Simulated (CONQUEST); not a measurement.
A self-consistent single point of Au (Fm-3m, 4 atoms in the cell; from Materials Project mp-81, changed as shown) with CONQUEST.

Level of theory: PBE, numerical atomic orbitals double-zeta with polarisation (the shipped basis), PseudoDojo norm-conserving potentials made for PBE in CONQUEST.

The change in words: lattice scaled by 0.98. Reference geometry (Fm-3m):
```xyz
4
Lattice="4.1713 0.0000 0.0000 0.0000 4.1713 0.0000 0.0000 0.0000 4.1713" Properties=species:S:1:pos:R:3 pbc="T T T"
Au     0.0000     0.0000     0.0000
Au     0.0000     2.0856     2.0856
Au     2.0856     0.0000     2.0856
Au     2.0856     2.0856     0.0000
```

Reference input (self-consistent single point, DFT, PBE, numerical atomic orbitals double-zeta with polarisation (the shipped basis), PseudoDojo norm-conserving potentials made for PBE): basis = DZP; Diag.MPMeshX, Y, Z = 12 12 12; potentials = PseudoDojo norm-conserving PBE; Grid.GridCutoff = 140 Ha; DM.SolutionMethod = diagon; Diag.kT = 0.001837 Ha; Diag.GammaCentred = true; minE.SCTolerance = 1.0e-06; SC.MaxIters = 100; SC.LinearMixingFactor = 0.3; SC.KerkerPreCondition = true; SC.KerkerFactor = 0.1 1/bohr. This run's input differs from it in these lines:

```diff
@@ -32,10 +32,10 @@
 # file: Au.in
-     4.171290000      0.000000000      0.000000000
-     0.000000000      4.171290000      0.000000000
-     0.000000000      0.000000000      4.171290000
+     4.087864000      0.000000000      0.000000000
+     0.000000000      4.087864000      0.000000000
+     0.000000000      0.000000000      4.087864000
 4
     0.000000000     0.000000000     0.000000000  1 T T T
-    0.000000000     2.085645000     2.085645000  1 T T T
-    2.085645000     0.000000000     2.085645000  1 T T T
-    2.085645000     2.085645000     0.000000000  1 T T T
+    0.000000000     2.043932000     2.043932000  1 T T T
+    2.043932000     0.000000000     2.043932000  1 T T T
+    2.043932000     2.043932000     0.000000000  1 T T T
```

The program printed (abridged):

```
    PulayMixSC: Starting Pulay mixing, A_up =  0.300 A_dn =  0.300
    PulayMixSC: Spin non-polarised calculation.
    PulayMixSC: with Kerker preconditioning, q0 =  0.100
          Harris-Foulkes Energy            :      -592.800993754234923 Ha
          Free Energy (E-TS)               :      -592.801318291912821 Ha
    PulayMixSC: Pulay iteration     1 residual:              0.21315E-02
          Harris-Foulkes Energy            :      -592.764589844489365 Ha
          Free Energy (E-TS)               :      -592.764905392146375 Ha
    PulayMixSC: Pulay iteration     2 residual:              0.10855E-02
   [... lines left out ...]
          Free Energy (E-TS)               :      -592.753236227222601 Ha
    PulayMixSC: Pulay iteration     4 residual:              0.15132E-04
          Harris-Foulkes Energy            :      -592.752921563399241 Ha
          Free Energy (E-TS)               :      -592.753237469711735 Ha
    PulayMixSC: Pulay iteration     5 residual:              0.12808E-04
          Harris-Foulkes Energy            :      -592.752920103954466 Ha
          Free Energy (E-TS)               :      -592.753235736727902 Ha
    PulayMixSC: Pulay iteration     6 residual:              0.36043E-06
    PulayMixSC: Reached SCF tolerance of  0.36043E-06 after      6 iterations
      | Number of electrons      =        76.000073
      | GS Energy as E-(1/2)TS   =      -592.753077920341184 Ha
      | Free Energy as E-TS      =      -592.753235736727902 Ha
      |* Harris-Foulkes energy   =      -592.752920103954466 Ha
      |* DFT total energy        =      -592.752920104570194 Ha

    force: Forces on atoms (Ha/A )
    force:  Atom   X              Y              Z
    force:     1   0.0000000000  -0.0000000000   0.0000000000
   [... zero for the other atoms too ...]

    force: Maximum force :        0.00000000(Ha/A ) on atom         4 in z direction
    force: Force Residual:        0.00000000 Ha/A
    force: Total stress:         -9.75536008     0.00000000     0.00000000 GPa
                            -0.00000000    -9.75536008     0.00000000
                             0.00000000     0.00000000    -9.75536008
    force: Average pressure:      9.75536008 GPa

    get_E_and_F: Change in energy during last step of electronic optimisation:  0.14594E-05
```

The run converged in 6 iterations. CONQUEST prints the stress tensor with tension positive. Against the reference run the free energy goes up by 26.8 meV/atom and the pressure goes from 0.04 to 9.76 GPa.

The program uses no crystal symmetry, so grid and mesh can part values that symmetry would make equal. The atom-centred basis is finite, which shifts total energies and pressures against plane waves. The structure comes from a collection of computed structures, made at another level of theory; the collection holds predicted forms beside known ones.

Cost on one core: very roughly 4 core-minutes.
